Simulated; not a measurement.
Input:

Input:
```yaml
crystal:
  lattice:
    - [4.2164087999, 0.0, 0.0]
    - [-2.1082043999, 3.6515171334, 0.0]
    - [0.0, 0.0, 10.4599114292]
  atoms:
    - { symbol: Ge, position: [0.0, 0.0, 0.0099506359] }
    - { symbol: Te, position: [0.6666666667, 0.3333333333, 0.8609203143] }
    - { symbol: Pb, position: [0.6666666667, 0.3333333333, 0.3173181775] }
    - { symbol: Pb, position: [0.3333333333, 0.6666666667, 0.6569877474] }
    - { symbol: Se, position: [0.3333333333, 0.6666666667, 0.1570120702] }
    - { symbol: Se, position: [0.0, 0.0, 0.4978010546] }
kpoints:
  mp_grid: { grid: [8, 8, 3] }
  band_path:
    path:
      - [[0.0, 0.0, 0.0], [0.5, 0.0, 0.0], [0.3333333333, 0.3333333333, 0.0], [0.0, 0.0, 0.0], [0.0, 0.0, 0.5], [0.5, 0.0, 0.5], [0.3333333333, 0.3333333333, 0.5], [0.0, 0.0, 0.5]]  # Γ-M-K-Γ-A-L-H-A
      - [[0.5, 0.0, 0.5], [0.5, 0.0, 0.0]]  # L-M
      - [[0.3333333333, 0.3333333333, 0.5], [0.3333333333, 0.3333333333, 0.0]]  # H-K
      - [VBM, CBM]
    npoints: 12
basis: { xc_grid: 2 }
hamiltonian:
  xc: lda
  pseudopotentials: { kind: paw }
scf:
  n_extra_bands: 12
  convergence: { dr2_threshold: 0.0000000001 }
  occupations: { method: fixed }
checkpoint: { write: static.run }
output:
  forces: true
  stress: true
  eigenvalues: true
  cutoff_correction: 700 eV
  dos:
    e_range: [-15.0, 12.0]
    de: 0.05
    nscf_kmesh: { grid: [12, 12, 4] }
    projected: { site_lists: { cell: [Ge, Pb, Se, Te] } }
```

Output (shortened):

```
Pseudopotential: Ge, paw, valence charge 14
Pseudopotential: Te, paw, valence charge 16
Pseudopotential: Pb, paw, valence charge 14
Pseudopotential: Se, paw, valence charge 16
Functional definition: SPW92
Crystal: 6 atoms, lattice volume = 161.044 Å³
Basis set: ecut = 420 eV, 3161 PW (Γ), exchange–correlation on 60×60×144 points (8 copies of the dense FFT grid, shifted against one another)
Bands: 57, of which v1, the nominal top of the filled ones, is band 45 counted from 1 (44 counted from 0)
Symmetry: 6 space group operations
Space group: P3m1 (ITA 156), of the structure as read, at distance tolerance 5.4e-5 Å
k-points: 25 of 192 (time reversal used)
SCF iter   1: F=—  HF=-45016.297518 eV  |F-HF|=—  |Δ(HF+E_count)|=         —  Δρ=4.36e-3  dr2=2.41e-2  ethr=1.77e-3  ⟨swp⟩=5.0  Hψ=4507  notcnv=0  defer=231
preconditioner: auto → Resta (q_TF=auto, 2.476 Å⁻¹)
SCF iter   2: F=—  HF=-45016.286920 eV  |F-HF|=—  |Δ(HF+E_count)|=   1.06e-2  Δρ=2.28e-3  dr2=6.49e-3  ethr=2.68e-5  ⟨swp⟩=3.2  Hψ=2393  notcnv=0  defer=247
SCF iter   3: F=—  HF=-45016.285604 eV  |F-HF|=—  |Δ(HF+E_count)|=   1.32e-3  Δρ=9.65e-4  dr2=2.16e-3  ethr=7.22e-6  ⟨swp⟩=2.9  Hψ=2388  notcnv=0  defer=248
SCF iter   4: F=—  HF=-45016.285241 eV  |F-HF|=—  |Δ(HF+E_count)|=   3.63e-4  Δρ=2.09e-4  dr2=1.02e-4  ethr=2.40e-6  ⟨swp⟩=2.0  Hψ=1488  notcnv=0  defer=248
SCF iter   5: F=—  HF=-45016.285226 eV  |F-HF|=—  |Δ(HF+E_count)|=   1.53e-5  Δρ=7.79e-5  dr2=4.11e-5  ethr=1.13e-7  ⟨swp⟩=2.0  Hψ=2423  notcnv=0  defer=205
SCF iter   6: F=—  HF=-45016.285218 eV  |F-HF|=—  |Δ(HF+E_count)|=   8.22e-6  Δρ=2.78e-5  dr2=5.58e-6  ethr=4.56e-8  ⟨swp⟩=2.0  Hψ=2048  notcnv=0  defer=179
SCF iter   7: F=—  HF=-45016.285216 eV  |F-HF|=—  |Δ(HF+E_count)|=   1.24e-6  Δρ=9.87e-6  dr2=1.38e-7  ethr=6.19e-9  ⟨swp⟩=1.8  Hψ=1437  notcnv=0  defer=147
SCF iter   8: F=—  HF=-45016.285216 eV  |F-HF|=—  |Δ(HF+E_count)|=   7.34e-9  Δρ=3.97e-6  dr2=1.89e-8  ethr=1.53e-10  ⟨swp⟩=2.0  Hψ=2298  notcnv=0  defer=147
SCF iter  11: F=-45016.285216 eV  HF=-45016.285216 eV  |F-HF|=0.00e0  |Δ(HF+E_count)|=  4.37e-11  Δρ=9.24e-8  dr2=2.14e-11  ethr=1.00e-12  ⟨swp⟩=14.0  Hψ=8443  notcnv=0
SCF 1 converged in 11 iterations: F = -45016.285216 eV  dr2 = 2.14e-11
NSCF: frozen V_eff on 34 k-points
NSCF: frozen V_eff on 34 k-points
NSCF: frozen V_eff on 34 k-points
NSCF: frozen V_eff on 34 k-points
NSCF: frozen V_eff on 34 k-points
NSCF: frozen V_eff on 3 k-points
NSCF: frozen V_eff on 28 k-points
NSCF: frozen V_eff on 34 k-points
NSCF: frozen V_eff on 34 k-points
NSCF: frozen V_eff on 17 k-points
NSCF: frozen V_eff on 25 k-points
NSCF: frozen V_eff on 12 k-points
NSCF: frozen V_eff on 10 k-points
NSCF: frozen V_eff on 5 k-points
NSCF: frozen V_eff on 2 k-points
NSCF: frozen V_eff on 124 k-points
NSCF: frozen V_eff on 69 k-points
SCF converged after 11 iterations
Free energy (F): -45016.285216 eV
Harris-Foulkes:  -45016.285216 eV  (|F-HF|=0.00e0)
Internal energy: -45016.285216 eV  (E = F + TS)
E sigma→0 (E₀):  -45016.285216 eV
Estimated correction to a cutoff of 700 eV: -0.007435 eV
Fermi energy:    9.282407 eV
--- Per-component energies (eV) ---
  E_band       = -1221.079165
  E_kinetic    = 1109.291087
  E_local      = -10528.375215  (includes V_loc(G=0)·N_el)
  E_nonlocal   = -358.524056
  E_hartree    = 5061.583159
  E_xc         = -847.219482
  E_vxc        = -637.056792  (∫ρ·V_xc dr)
  E_paw        = -30301.387978  (= ΣΔE_a)
  E_vpaw       = -929.579511  (= ΣTr[D̂ρ^β])
  E_aug_tail   = -0.001047  (compensation charges beyond the density's cutoff)
  E_ewald      = -9158.517968
  E_core_change = 6.866285  (= ΣΔE_core)
  E_smearing   =  0.000000  (= −TS)
  E_closure    =  0.000000  (closes the sum)
  Σ components = -45016.285216   (vs F -45016.285216, Δ=0.00e0)
  [band-id]    e_kinetic+e_local+e_nonlocal+2·e_hartree+e_vxc+e_vpaw+e_augmentation_tail = -1221.079216   (vs E_band -1221.079165, Δ=-5.17e-5)
--- Forces (eV/Å), atoms counted from 1 ---
  atom   1  Ge     0.00000000     0.00000000     0.00077409
  atom   2  Te     0.00000000     0.00000000     0.00134041
  atom   3  Pb     0.00000000     0.00000000     0.00117945
  atom   4  Pb     0.00000000     0.00000000    -0.00147003
  atom   5  Se     0.00000000     0.00000000    -0.00074269
  atom   6  Se     0.00000000     0.00000000    -0.00107936
  max |Σ_I F_I| component: 1.86e-6 eV/Å
--- Stress (GPa, compression-positive) ---
       -0.005390       0.000000       0.000000
        0.000000      -0.005390       0.000000
        0.000000       0.000000       0.001339
  P = ⅓ Tr σ = -0.0031 GPa (-0.031 kbar)
--- Band table (eV; the first three rows and the last of 25) ---
  k-point 0: bands = ["-38.2303", "-38.2303", "-38.2201", "-38.2201", "-38.2150", "-38.1915", "-38.1915", "-38.1907", "-38.1855", "-38.1855", "-27.0478", "-27.0478", "-27.0430", "-27.0383", "-27.0383", "-15.3248", "-15.3248", "-15.3180", "-15.3172", …
  k-point 1: bands = ["-38.2303", "-38.2303", "-38.2201", "-38.2201", "-38.2150", "-38.1915", "-38.1915", "-38.1907", "-38.1855", "-38.1855", "-27.0478", "-27.0478", "-27.0430", "-27.0383", "-27.0383", "-15.3248", "-15.3248", "-15.3180", "-15.3172", …
  k-point 2: bands = ["-38.2303", "-38.2302", "-38.2201", "-38.2201", "-38.2150", "-38.1915", "-38.1915", "-38.1907", "-38.1855", "-38.1855", "-27.0479", "-27.0477", "-27.0429", "-27.0383", "-27.0381", "-15.3252", "-15.3245", "-15.3178", "-15.3173", …
  k-point 24: bands = ["-38.2302", "-38.2302", "-38.2201", "-38.2201", "-38.2149", "-38.1915", "-38.1915", "-38.1906", "-38.1855", "-38.1854", "-27.0482", "-27.0479", "-27.0418", "-27.0377", "-27.0370", "-15.3268", "-15.3251", "-15.3173", "-15.3164", …
```

Cost: roughly 3 core-minutes on shared cores.

The first step of the workflow began from a Materials Project structure, measured or hypothetical; the Crystallography Open Database copy checked does not list it. Its standing as an ambient phase is unchecked. The LDA relaxation kept the symmetry of its start; of distortions, only those at the zone centre were tested. The cell is an ordered rock-salt-type stacking of alternating cation and anion planes, computed without a dispersion correction. Spin–orbit coupling is left out wherever it is not named.

Potentials: the later of the program's two PAW sets.

The program is a plane-wave DFT code.
